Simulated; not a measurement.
# Computed properties of ZrSi

ZrSi:
Space group Cmcm (No. 63); a = 3.773 Å, b = 9.960 Å, c = 3.770 Å, α = β = γ = 90.00°

| atom | site | symmetry | x | y | z |
|---|---|---|---|---|---|
| Zr | 4c | m2m | 0.0000 | 0.3549 | 0.2500 |
| Si | 4c | m2m | 0.0000 | 0.0786 | 0.2500 |
(The calculation used a cell of 4 atoms; values per cell refer to that cell.)

Space group Cmcm (No. 63); conventional cell a = 3.7727 Å, b = 9.9599 Å, c = 3.7695 Å, α = 90.00°, β = 90.00°, γ = 90.00°.

Method: DFT-PBE with PAW potentials. Geometry: relaxed at this level of theory. Other levels are named where they apply.

**Cell and energy**

Volume per atom: 17.71 Å³
Density: 5.59 g/cm³
Formation energy from the elements (no fitted shifts): -91 kJ/mol of atoms

**Electronic structure**

- Electronic character: metallic (no gap)
- Density of states at the Fermi level: 0.26 states/eV per atom (mean over ±0.08 eV)

The workflow started from a Materials Project entry (that database holds measured and hypothetical structures alike); the Crystallography Open Database files this formula in space group No. 63, but the cells were not matched. Whether it is the stable phase at ambient conditions was not checked. The cell was relaxed with PBE under the symmetry of its start; whether a distortion lowers the energy is not shown. The run is not spin-polarised. The references are the lowest solids computed at this level, not always the standard phases. Spin–orbit coupling is left out wherever it is not named.

Potentials: the later of the program's two PAW sets.
